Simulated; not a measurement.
TaC:
```xyz
2
Lattice="2.7684 0.0000 0.0000 0.0000 2.7684 0.0000 0.0000 0.0000 2.7684" Properties=species:S:1:pos:R:3 pbc="T T T"
Ta     0.0000     0.0000     0.0000
C      1.3842     1.3842     1.3842
```

Relaxed with PBEsol. Special points in fractions of this cell's reciprocal vectors: Γ (0.000, 0.000, 0.000); X (0.000, 0.500, 0.000); M (0.500, 0.500, 0.000); R (0.500, 0.500, 0.500).

Question: List the band energies nearest the Fermi level at these points for PBEsol with spin–orbit coupling (plane waves, PAW).

Answer: In eV from the Fermi level; about four levels below and three above (degenerate sets whole), none deeper than 8.9 eV; points with the same levels are listed once.

| k | below | above |
|---|---|---|
| Γ | -3.20 -3.20 -3.20 -3.20 | 0.81 0.81 1.25 1.25 1.25 1.25 |
| X | -1.85 -1.85 -1.68 -1.68 | 5.93 5.93 6.56 6.56 |
| M | -2.76 -2.76 -2.20 -2.20 | 2.03 2.03 2.13 2.13 |
| R | -6.76 -6.76 -6.76 -6.76 -6.65 -6.65 | 7.18 7.18 8.41 8.41 8.41 8.41 |

Space group Pm-3m (CsCl type). A made-up cell: these elements were put on the sites of a structure type; neither database checked (COD, Materials Project) lists it. It is not the phase usual at ambient conditions (space group No. 225). The cell was relaxed with PBEsol under the symmetry of its start. Its shear constant C44 came out slightly negative (-5 GPa, PBEsol without spin–orbit coupling, one k-mesh and smearing), too close to zero to settle whether the phase is mechanically stable. The run is not spin-polarised.

Potentials: the later of the program's two PAW sets.
